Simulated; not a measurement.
AlGaNi₆:
```
CELL_PARAMETERS angstrom
      3.53361     0.00000     0.00000
      0.00000     3.53361     0.00000
      0.00000     0.00000     7.06835
ATOMIC_POSITIONS crystal
  Al 0.00000 0.00000 0.00000
  Ga 0.00000 0.00000 0.50000
  Ni 0.50000 0.50000 0.00000
  Ni 0.50000 0.50000 0.50000
  Ni 0.50000 0.00000 0.24924
  Ni 0.50000 0.00000 0.75076
  Ni 0.00000 0.50000 0.24924
  Ni 0.00000 0.50000 0.75076
```
The run started spin-polarised and ended ferromagnetic.

Relaxed with r²SCAN. Special points in fractions of this cell's reciprocal vectors: Γ (0.000, 0.000, 0.000); X (0.000, 0.500, 0.000); M (0.500, 0.500, 0.000); Z (0.000, 0.000, 0.500); R (0.000, 0.500, 0.500); A (0.500, 0.500, 0.500).

Question: List the band energies nearest the Fermi level at these points for r²SCAN in a plane-wave PAW code.

Answer: In eV from the Fermi level; about four levels below and three above (degenerate sets whole), none deeper than 8.9 eV; points with the same levels are listed once.

```
k                            below                above
---  -----------------------------  -------------------
Γ ↑        -0.44 -0.44 -0.44 -0.43       0.65 0.65 0.65
X ↑        -1.24 -0.81 -0.78 -0.43       0.58 0.58 5.52
M ↑        -0.58 -0.58 -0.58 -0.43       0.59 0.59 2.90
Z ↑        -0.78 -0.77 -0.43 -0.43  2.36 2.36 2.75 2.75
R ↑  -0.97 -0.97 -0.96 -0.90 -0.90       2.10 2.13 2.32
A ↑        -0.86 -0.86 -0.85 -0.81  0.13 0.13 0.21 0.21
Γ ↓        -0.65 -0.65 -0.52 -0.01       0.48 0.48 0.48
X ↓        -0.93 -0.53 -0.52 -0.48       0.53 1.19 1.19
M ↓        -0.93 -0.58 -0.52 -0.48       0.21 0.21 0.21
Z ↓        -0.46 -0.46 -0.30 -0.29  0.53 0.53 2.50 2.50
R ↓        -0.71 -0.63 -0.57 -0.56       0.01 0.03 2.42
A ↓        -0.74 -0.60 -0.07 -0.06  0.74 0.74 0.80 0.80
```

Space group P4/mmm. The workflow started from a Materials Project entry (that database holds measured and hypothetical structures alike); the Crystallography Open Database copy checked does not list it. With Al and Ga taken as one species the cell has the higher symmetry Pm-3m, so it may be an ordered model of a mixed-site phase. Whether it is the stable phase at ambient conditions was not checked. Symmetry was held in the r²SCAN relaxation; its stability against distortions is not shown here. The final state is ferromagnetic, the only order run, not a proven ground state. Other orbital occupations within this spin state were not tried. For itinerant 3d metals, meta-GGAs of the SCAN family and hybrids are commonly reported to give too large moments. Point labels and valley counts follow the cell and symmetry of the run, lower than Pm-3m. Spin–orbit coupling is left out wherever it is not named.

Potentials: the earlier of the program's two PAW sets. The files were generated under PBE; for other functionals the program regenerates the frozen cores, and for LDA and PBEsol the local potential too.
